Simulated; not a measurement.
Question: Ni₃Sn in space group P6_3/mmc (No. 194; Sn on 2c, Ni on 6h) is relaxed with PBEsol (plane waves, PAW). What lattice parameters of the conventional cell result?

Answer: a = 5.231 Å, c = 4.193 Å.

Question: Give the free coordinates with the occupied sites.

Answer: In one choice of origin and axes:

```csv
atom,site,symmetry,x,y,z
Sn,2c,-6m2,0.3333,0.6667,0.2500
Ni,6h,mm2,0.3192,0.1596,0.2500
```

The workflow started from an entry of the Crystallography Open Database (COD), which files this formula under 3 space groups. Whether it is the stable phase at ambient conditions was not checked. Symmetry was held in the PBEsol relaxation; whether a distortion lowers the energy is not shown. The workflow began spin-polarised and lost its moments. Axis ratios of metals converge slowly with the k-mesh, so a and c are less sure than the volume. Scalar-relativistic: spin–orbit coupling is off unless named, which matters more the heavier the elements.

Potentials: the later of the program's two PAW sets.
